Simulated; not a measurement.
ZnSiP2:
Space group I-42d (No. 122); a = 5.377 Å, b = 5.377 Å, c = 10.466 Å, α = 90.00°, β = 90.00°, γ = 90.00°

```csv
atom,site,symmetry,x,y,z
Zn,4a,-4..,0.0000,0.0000,0.0000
Si,4b,-4..,0.0000,0.0000,0.5000
P,8d,.2.,0.2500,0.2332,0.3750
```
(The calculation used a cell of 8 atoms; values per cell refer to that cell.)

Relaxed at zero pressure with DFT-r²SCAN with PAW potentials.

**Question.** The volume is raised by 9 % and shape and atoms relax at that volume. What pressure results, and how do the axes share the change?

**Answer.** -6.7 GPa; a 3.0 %, b 3.0 %, c 2.7 %; the energy rises by 38 meV/atom.

**Question.** The gap sampled on the k-mesh is 1.55 eV before. And after?

**Answer.** 1.73 eV.

**Question.** Give the new structure.

**Answer.** 
Space group I-42d (No. 122); a = b = 5.539 Å, c = 10.752 Å, α = β = γ = 90.00°

```
atom  site  symmetry       x       y       z
----  ----  --------  ------  ------  ------
Zn      4a      -4..  0.0000  0.0000  0.0000
Si      4b      -4..  0.0000  0.0000  0.5000
P       8d       .2.  0.2500  0.2301  0.3750
```

The phase is kept; no other phase was compared at this pressure.

Symmetry was held in the r²SCAN relaxation.

Potentials: the later of the program's two PAW sets.
